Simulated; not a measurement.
Input:

Input:
```yaml
crystal:
  lattice:
    - [3.5844676916, 0.0, 0.0]
    - [0.0, 3.5844676916, 0.0]
    - [0.0, 0.0, 5.1787908776]
  atoms:
    - { symbol: Zr, position: [0.0, 0.0, 0.0] }
    - { symbol: Zr, position: [0.5, 0.5, 0.5] }
    - { symbol: O, position: [0.0, 0.5, 0.298852222] }
    - { symbol: O, position: [0.0, 0.5, 0.798852222] }
    - { symbol: O, position: [0.5, 0.0, 0.201147778] }
    - { symbol: O, position: [0.5, 0.0, 0.701147778] }
kpoints:
  mp_grid: { grid: [8, 8, 6] }
  band_path:
    path:
      - [[0.0, 0.0, 0.0], [0.0, 0.5, 0.0], [0.5, 0.5, 0.0], [0.0, 0.0, 0.0], [0.0, 0.0, 0.5], [0.0, 0.5, 0.5], [0.5, 0.5, 0.5], [0.0, 0.0, 0.5]]  # Γ-X-M-Γ-Z-R-A-Z
      - [[0.0, 0.5, 0.0], [0.0, 0.5, 0.5]]  # X-R
      - [[0.5, 0.5, 0.0], [0.5, 0.5, 0.5]]  # M-A
      - [VBM, CBM]
    npoints: 12
basis: { xc_grid: 2 }
hamiltonian:
  xc: pbesol
  pseudopotentials: { paw: { folder: ./paw }, kind: paw }
scf:
  n_extra_bands: 12
  convergence: { dr2_threshold: 0.0000000001 }
  occupations: { method: fixed }
checkpoint: { write: static.run }
output:
  forces: true
  stress: true
  eigenvalues: true
  cutoff_correction: 700 eV
  dos:
    e_range: [-15.0, 12.0]
    de: 0.05
    nscf_kmesh: { grid: [12, 12, 8] }
    projected: { site_lists: { cell: [O, Zr] } }
```

Output (shortened):

```
Pseudopotential: Zr, paw, valence charge 12
Pseudopotential: O, paw, valence charge 6
Functional definition: PBEsol
Crystal: 6 atoms, lattice volume = 66.539 Å³
Basis set: ecut = 420 eV, 1277 PW (Γ), exchange–correlation on 48×48×72 points (8 copies of the dense FFT grid, shifted against one another)
Bands: 36, of which v1, the nominal top of the filled ones, is band 24 counted from 1 (23 counted from 0)
Symmetry: 16 space group operations
Space group: P42/nmc (ITA 137), of the structure as read, at distance tolerance 4.1e-5 Å
k-points: 60 of 384
SCF iter   1: F=—  HF=-10511.597608 eV  |F-HF|=—  |Δ(HF+E_count)|=         —  Δρ=5.38e-2  dr2=1.61e0  ethr=3.10e-3  ⟨swp⟩=4.0  Hψ=7656  notcnv=0  defer=485
preconditioner: auto → Resta (q_TF=auto, 2.584 Å⁻¹)
SCF iter   2: F=—  HF=-10511.485120 eV  |F-HF|=—  |Δ(HF+E_count)|=   1.12e-1  Δρ=3.17e-2  dr2=4.73e-1  ethr=3.10e-3  ⟨swp⟩=1.9  Hψ=2735  notcnv=0  defer=571
SCF iter   3: F=—  HF=-10511.477566 eV  |F-HF|=—  |Δ(HF+E_count)|=   7.55e-3  Δρ=1.50e-2  dr2=1.59e-1  ethr=9.85e-4  ⟨swp⟩=2.1  Hψ=2699  notcnv=0  defer=543
SCF iter   4: F=—  HF=-10511.448008 eV  |F-HF|=—  |Δ(HF+E_count)|=   2.96e-2  Δρ=2.87e-3  dr2=4.74e-3  ethr=3.31e-4  ⟨swp⟩=2.0  Hψ=2770  notcnv=0  defer=597
SCF iter   5: F=—  HF=-10511.450840 eV  |F-HF|=—  |Δ(HF+E_count)|=   2.83e-3  Δρ=5.77e-4  dr2=2.07e-4  ethr=9.88e-6  ⟨swp⟩=2.1  Hψ=2582  notcnv=0  defer=600
SCF iter   6: F=—  HF=-10511.450984 eV  |F-HF|=—  |Δ(HF+E_count)|=   1.44e-4  Δρ=1.39e-4  dr2=9.44e-6  ethr=4.32e-7  ⟨swp⟩=2.0  Hψ=2704  notcnv=0  defer=433
SCF iter   7: F=—  HF=-10511.450888 eV  |F-HF|=—  |Δ(HF+E_count)|=   9.63e-5  Δρ=1.33e-5  dr2=6.19e-8  ethr=1.97e-8  ⟨swp⟩=2.2  Hψ=2750  notcnv=0  defer=430
SCF iter   8: F=—  HF=-10511.450890 eV  |F-HF|=—  |Δ(HF+E_count)|=   1.93e-6  Δρ=1.53e-6  dr2=8.36e-10  ethr=1.29e-10  ⟨swp⟩=2.0  Hψ=3521  notcnv=0  defer=430
SCF iter   9: F=-10511.450890 eV  HF=-10511.450890 eV  |F-HF|=0.00e0  |Δ(HF+E_count)|=  7.08e-10  Δρ=2.05e-7  dr2=1.72e-11  ethr=1.00e-12  ⟨swp⟩=11.2  Hψ=11051  notcnv=0
SCF 1 converged in 9 iterations: F = -10511.450890 eV  dr2 = 1.72e-11
NSCF: frozen V_eff on 40 k-points
NSCF: frozen V_eff on 40 k-points
NSCF: frozen V_eff on 40 k-points
NSCF: frozen V_eff on 40 k-points
NSCF: frozen V_eff on 20 k-points
NSCF: frozen V_eff on 15 k-points
NSCF: frozen V_eff on 27 k-points
NSCF: frozen V_eff on 7 k-points
NSCF: frozen V_eff on 16 k-points
NSCF: frozen V_eff on 10 k-points
NSCF: frozen V_eff on 17 k-points
NSCF: frozen V_eff on 2 k-points
NSCF: frozen V_eff on 11 k-points
NSCF: frozen V_eff on 5 k-points
NSCF: frozen V_eff on 124 k-points
NSCF: frozen V_eff on 140 k-points
SCF converged after 9 iterations
Free energy (F): -10511.450890 eV
Harris-Foulkes:  -10511.450890 eV  (|F-HF|=0.00e0)
Internal energy: -10511.450890 eV  (E = F + TS)
E sigma→0 (E₀):  -10511.450890 eV
Estimated correction to a cutoff of 700 eV: -0.015478 eV
Fermi energy:    11.198324 eV
--- Per-component energies (eV) ---
  E_band       = -139.161039
  E_kinetic    = 1310.166467
  E_local      = -2260.541142  (includes V_loc(G=0)·N_el)
  E_nonlocal   = 357.575301
  E_hartree    = 774.553738
  E_xc         = -594.226528
  E_vxc        = -733.101742  (∫ρ·V_xc dr)
  E_paw        = -6446.169514  (= ΣΔE_a)
  E_vpaw       = -362.370312  (= ΣTr[D̂ρ^β])
  E_aug_tail   = 0.003085  (compensation charges beyond the density's cutoff)
  E_ewald      = -3653.284890
  E_core_change = 0.472594  (= ΣΔE_core)
  E_smearing   =  0.000000  (= −TS)
  E_closure    =  0.000000  (closes the sum)
  Σ components = -10511.450890   (vs F -10511.450890, Δ=0.00e0)
  [band-id]    e_kinetic+e_local+e_nonlocal+2·e_hartree+e_vxc+e_vpaw+e_augmentation_tail = -139.160868   (vs E_band -139.161039, Δ=1.71e-4)
--- Forces (eV/Å), atoms counted from 1 ---
  atom   1  Zr     0.00000000     0.00000000     0.00000000
  atom   2  Zr     0.00000000     0.00000000     0.00000000
  atom   3  O      0.00000000     0.00000000    -0.00011190
  atom   4  O      0.00000000     0.00000000    -0.00011190
  atom   5  O      0.00000000     0.00000000     0.00011190
  atom   6  O      0.00000000     0.00000000     0.00011190
  max |Σ_I F_I| component: 1.39e-17 eV/Å
--- Stress (GPa, compression-positive) ---
       -0.003316       0.000000       0.000000
        0.000000      -0.003316       0.000000
        0.000000       0.000000      -0.004122
  P = ⅓ Tr σ = -0.0036 GPa (-0.036 kbar)
--- Band table (eV; the first three rows and the last of 60) ---
  k-point 0: bands = ["-36.0171", "-35.9582", "-14.6683", "-14.0952", "-14.0952", "-13.9584", "-13.9313", "-13.9313", "-6.3415", "-5.0695", "-4.3504", "-4.0640", "6.1239", "6.4538", "6.6149", "6.6149", "8.7320", "8.7320", "9.9162", "9.9162", "10.5744", …
  k-point 1: bands = ["-36.0132", "-35.9622", "-14.6269", "-14.0844", "-14.0844", "-14.0135", "-13.9424", "-13.9424", "-6.2156", "-5.0096", "-4.5036", "-4.1347", "6.3541", "6.6958", "6.6958", "6.7153", "8.4101", "8.4101", "10.1350", "10.1857", "10.1857", …
  k-point 2: bands = ["-36.0025", "-35.9730", "-14.5098", "-14.1574", "-14.0549", "-14.0549", "-13.9726", "-13.9726", "-5.8707", "-4.8934", "-4.8406", "-4.3336", "6.9345", "6.9345", "7.0088", "7.4409", "7.8564", "7.8564", "9.1205", "9.6561", "10.5588", …
  k-point 59: bands = ["-35.9512", "-35.9512", "-14.4769", "-14.4769", "-14.4769", "-14.4769", "-14.1094", "-14.1094", "-4.4960", "-4.4960", "-4.4960", "-4.4960", "6.8691", "6.8691", "7.2102", "7.2102", "9.3611", "9.3611", "9.3611", "9.3611", "9.7882", …
```

Cost: very roughly 40 core-seconds on shared cores.

Space group P4_2/nmc. This is a known high-temperature phase of the composition, computed here at zero pressure and temperature. Symmetry was held in the PBEsol relaxation; whether a distortion lowers the energy is not shown. No spin polarisation was allowed. Spin–orbit coupling is left out wherever it is not named.

Potentials: the earlier of the program's two PAW sets. The files were generated under PBE; for other functionals the program regenerates the frozen cores, and for LDA and PBEsol the local potential too.

The program is a plane-wave DFT code.
